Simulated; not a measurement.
**Question.** Monolayer Y2F2N (M2XT2 MXene (fcc sites)-type, P-3m1 in the vacuum cell, 5 atoms) is relaxed with PBE (plane waves, PAW). What in-plane lattice and thickness result?

**Answer.** a = 3.463 Å; 5.16 Å between the outermost nuclei.

Electronic character: metallic. Work function: 3.10 eV. Gap with spin–orbit coupling: none. Highest zone-centre frequency: 449 cm⁻¹. Dynamical stability at Γ: no clearly imaginary mode.

The layer was typed in or built on a layer type; whether it exists free-standing was not checked. Symmetry was held in the PBE relaxation. The workflow began spin-polarised and lost its moments. As this level gives no gap, phonon frequencies hold no LO–TO term and depend on the k-mesh and smearing (Fermi–Dirac, 0.1 eV here). Spin–orbit coupling is left out wherever it is not named.

Potentials: the later of the program's two PAW sets.
